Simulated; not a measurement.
LaOF:
```cif
data_F2La2O2
_chemical_formula_sum 'La2 O2 F2'
_space_group_name_H-M_alt 'P4/nmm :1'
_space_group_IT_number 129
_space_group_name_Hall 'P 4ab 2ab -1ab'
_cell_length_a 4.07100
_cell_length_b 4.07100
_cell_length_c 5.82703
_cell_angle_alpha 90.000
_cell_angle_beta 90.000
_cell_angle_gamma 90.000
loop_
_space_group_symop_operation_xyz
  'x, y, z'
  '-y+1/2, x+1/2, z'
  '-x, -y, z'
  'y+1/2, -x+1/2, z'
  'x+1/2, -y+1/2, -z'
  '-y, -x, -z'
  '-x+1/2, y+1/2, -z'
  'y, x, -z'
  '-x+1/2, -y+1/2, -z'
  'y, -x, -z'
  'x+1/2, y+1/2, -z'
  '-y, x, -z'
  '-x, y, z'
  'y+1/2, x+1/2, z'
  'x, -y, z'
  '-y+1/2, -x+1/2, z'
loop_
_atom_site_label
_atom_site_type_symbol
_atom_site_symmetry_multiplicity
_atom_site_Wyckoff_symbol
_atom_site_fract_x
_atom_site_fract_y
_atom_site_fract_z
_atom_site_occupancy
La1 La 2 c 0.00000 0.50000 0.28609 1
O1 O 2 b 0.50000 0.50000 0.50000 1
F1 F 2 a 0.00000 0.00000 0.00000 1
```

Relaxed at zero pressure with the unnamed program at the HSE06 level (PAW).

Q: The volume is raised by 6 % and shape and atoms relax at that volume. What pressure results, and how do the axes share the change?

A: -5.7 GPa; a 1.8 %, b 1.8 %, c 2.2 %; the energy rises by 18 meV/atom.

Q: Give the new structure.

A: 
Space group P4/nmm, origin choice 1 (No. 129); a = b = 4.146 Å, c = 5.954 Å, α = β = γ = 90.00°

```csv
atom,site,symmetry,x,y,z
La,2c,4mm,0.0000,0.5000,0.2898
O,2b,-4m2,0.5000,0.5000,0.5000
F,2a,-4m2,0.0000,0.0000,0.0000
```

The phase is kept; no other phase was compared at this pressure.

The first step of the workflow began from a Materials Project structure, measured or hypothetical; the Crystallography Open Database copy checked does not list it. COD files the formula under space group No. 166, so this cell is another polymorph or a model. Its standing as an ambient phase is unchecked. Symmetry was held in the HSE06 relaxation; its stability against distortions is not shown here. Scalar-relativistic: spin–orbit coupling is off unless named, which matters more the heavier the elements.

Potentials: the later of the program's two PAW sets.
